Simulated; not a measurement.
GaAs:
```
GaAs
1.0
    0.00000     2.84125     2.84125
    2.84125     0.00000     2.84125
    2.84125     2.84125     0.00000
As Ga
1 1
Direct
  0.75000   0.75000   0.75000
  0.00000   0.00000   0.00000
```

Relaxed with HSE06. Special points in fractions of this cell's reciprocal vectors: Γ (0.000, 0.000, 0.000); X (0.500, 0.000, 0.500); U (0.625, 0.250, 0.625); K (0.375, 0.375, 0.750); L (0.500, 0.500, 0.500); W (0.500, 0.250, 0.750).

Problem. List the band energies nearest the valence-band maximum at these points for DFT-HSE06 with PAW potentials.

Solution. In eV from the valence-band maximum; about four levels below and three above (degenerate sets whole), none deeper than 8.9 eV; points with the same levels are listed once.

```tsv
k	below	above
Γ	0.00 0.00 0.00	1.29 4.53 4.53 4.53
X	-7.32 -2.86 -2.86	2.09 2.33 11.40 11.40
U	-7.10 -4.10 -2.40	2.64 5.47 9.00
L	-7.13 -1.21 -1.21	1.71 5.45 5.45
W	-7.10 -3.77 -3.53	5.44 5.55 6.33
```

Space group F-43m (zinc blende). Symmetry was held in the HSE06 relaxation. The hybrid was solved on a coarse mesh, the path and, where they were found, the r²SCAN edge points; its band edges are the extreme levels among these. Scalar-relativistic: spin–orbit coupling is off unless named, which matters more the heavier the elements.

Potentials: the later of the program's two PAW sets.
